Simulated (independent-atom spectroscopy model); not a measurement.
Angle-resolved photoemission from 6.7 nm Rh on MgO

Model calculation of the angle-resolved photoelectron peak ratio of a uniform film on a substrate, with effective attenuation lengths from TPP-2M inelastic mean free paths (nominal band gaps) corrected for elastic scattering by the single-scattering albedo, Dirac-Hartree-Slater cross sections, magic-angle geometry in the dipole approximation. Angles are from the surface normal. Film Rh (11.53 g/cm³) on MgO (3.58 g/cm³), photon energy 9251.7 eV, peaks Rh 2p3/2 (film) and Mg 1s (substrate).

Attenuation lengths: 5.47 nm for the film peak in the film, 6.79 nm for the substrate peak in the film and 12.8 nm in the substrate.

The ratio is R = R∞·[1 − exp(−d/(L_f cos θ))]/exp(−d/(L_s cos θ)), with L_f and L_s the first two lengths and R∞ = 4.146 the ratio of the bulk signals, which holds the third.

```
emission angle (°)  film/substrate ratio
                 0                  7.86
                10                  8.04
                20                  8.63
                30                  9.81
                40                  12.0
                45                  13.8
                50                  16.4
                55                  20.4
```
